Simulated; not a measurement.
Eu:
```
Eu
1.0
   -2.22278     2.22278     2.22278
    2.22278    -2.22278     2.22278
    2.22278     2.22278    -2.22278
Eu
1
Direct
  0.00000   0.00000   0.00000
```
Starting moments (μB, in the order of the atoms Eu): 7.8.

Relaxed with r²SCAN. Special points in fractions of this cell's reciprocal vectors: Γ (0.000, 0.000, 0.000); H (0.500, -0.500, 0.500); N (0.000, 0.000, 0.500); P (0.250, 0.250, 0.250).

Task: List the band energies nearest the Fermi level at these points for r²SCAN (plane waves, PAW).

Result: In eV from the Fermi level; about four levels below and three above (degenerate sets whole), none deeper than 8.9 eV; points with the same levels are listed once.

| k | below | above |
|---|---|---|
| Γ ↑ | -0.58 -0.58 -0.58 -0.55 | 1.99 1.99 1.99 |
| H ↑ | -0.70 -0.70 -0.70 -0.50 -0.50 -0.50 | 4.82 4.82 4.82 |
| N ↑ | -0.59 -0.57 -0.56 -0.55 | 0.27 0.48 3.51 |
| P ↑ | -0.56 -0.56 -0.56 -0.18 -0.18 -0.18 | 4.29 4.31 4.31 |
| Γ ↓ | -3.08 | 3.26 3.26 3.26 |
| H ↓ | – | 0.19 0.19 5.02 5.02 5.02 |
| N ↓ | -0.44 | 1.75 2.01 5.07 |
| P ↓ | – | 1.34 1.34 1.34 |

Space group Im-3m (bcc (W type)). The r²SCAN relaxation kept the symmetry of its start. Spin order of the final state: ferromagnetic, chosen from 3 collinear starts compared on coarse meshes (ties went to the first, and starts can fall back to one state), not a proven ground state. Textbook magnetic order: helical. Caveat: open 4f shells can settle in a state that is not the lowest. Other orbital occupations within this spin state were not tried. No Hubbard U is applied. Scalar-relativistic: spin–orbit coupling is off unless named, which matters more the heavier the elements.

Potentials: the later of the program's two PAW sets.
